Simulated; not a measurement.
MgTe (zinc blende, F-43m) under volume change, the unnamed program at the PBE level (PAW), scaled uniformly.

| V (Å³/atom) | E − E(relaxed) (meV/atom) | P (GPa) | gap on the k-mesh (eV) |
|---|---|---|---|
| 31.369 | 34.8 | 3.89 | 2.76 |
| 32.403 | 14.6 | 2.39 | 2.61 |
| 33.437 | … | … | … |
| 34.471 | 0.0 | 0.00 | 2.33 |
| 35.505 | 3.1 | -0.94 | 2.20 |
| 36.539 | … | … | … |
| 37.573 | 25.5 | -2.44 | 1.97 |

Q: Some entries are withheld; supply them.

A: 
- 33.437, E − E(relaxed) (meV/atom): 3.5
- 33.437, P (GPa): 1.10
- 33.437, gap on the k-mesh (eV): 2.46
- 36.539, E − E(relaxed) (meV/atom): 11.9
- 36.539, P (GPa): -1.75
- 36.539, gap on the k-mesh (eV): 2.08

Q: What does a third-order Birch–Murnaghan fit give for V₀, B₀ and B′?

A: V₀ = 34.47 Å³/atom, B₀ = 33.9 GPa, B′ = 4.2.

Q: How does the gap respond to pressure near equilibrium?

A: dE_g/d ln V ≈ -4.4 eV, so dE_g/dP = −(dE_g/d ln V)/B₀ ≈ 130 meV/GPa (for the gap sampled on this mesh).

The PBE relaxation kept the symmetry of its start. Spin–orbit coupling is left out wherever it is not named.

Potentials: the later of the program's two PAW sets.
